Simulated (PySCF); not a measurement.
What different calculations give for the cation C2H4F⁺ (SMILES C[CH+]F, charge +1, singlet)

**Molecular properties.** Highest occupied level: -19.88 eV (M06-2X/def2-TZVPD, PySCF) [1]. Highest occupied level: -16.48 eV (PBE/def2-TZVPD, PySCF) [1]. Mean static polarisability: 22.6 bohr³ (M06-2X/def2-TZVPD, PySCF) [1]. Mean static polarisability: 23.6 bohr³ (PBE/def2-TZVPD, PySCF) [1]. Orbital gap: 11.03 eV (M06-2X/def2-TZVPD, PySCF) [1]. Orbital gap: 5.32 eV (PBE/def2-TZVPD, PySCF) [1].

[1] gas phase, geometry PBE0-D3(BJ)/def2-TZVP.

Read each number with its level of theory.
